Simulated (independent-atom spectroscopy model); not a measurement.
**X-ray reflectivity of Al₂O₃ / Ti / GaN**

Model calculation of the specular X-ray reflectivity by Parratt recursion with Névot-Croce roughness and Henke factors; no beam divergence or background; θ is the grazing angle of incidence, not 2θ. Photon energy 6930.3 eV; layers from the top.

| layer | density (g/cm³) | thickness (nm) | roughness of its top (nm) |
| --- | --- | --- | --- |
| Al₂O₃ | 3.39 | 2.54 | 0.68 |
| Ti | 4.34 | 19.4 | 0.24 |
| GaN | 6.15 | substrate | 0.17 |

(θ (°), log₁₀ R): (0.100, -0.01), (0.150, -0.02), (0.200, -0.04), (0.250, -0.06), (0.300, -0.13), (0.350, -0.49), (0.400, -0.61), (0.450, -1.43), (0.500, -2.02), (0.550, -1.71), (0.600, -1.94), (0.650, -2.65), (0.700, -2.85), (0.750, -2.51), (0.800, -2.65), (0.850, -3.27), (0.900, -3.92), (0.950, -3.25), (1.000, -3.21), (1.050, -3.66), (1.100, -5.58), (1.150, -3.97), (1.200, -3.71), (1.250, -3.98), (1.300, -5.21), (1.350, -4.57), (1.400, -4.09), (1.450, -4.18), (1.500, -4.89), (1.550, -5.36), (1.600, -4.42), (1.650, -4.30), (1.700, -4.62), (1.750, -6.18), (1.800, -5.00), (1.850, -4.53), (1.900, -4.57), (1.950, -5.07), (2.000, -7.06), (2.050, -5.06)

The reflectivity stays below one half from 0.35° on. Away from its ends the grid shows 8 minima deeper than 0.02 in log₁₀ R, and log₁₀ R is -5.1 at 2.05°.
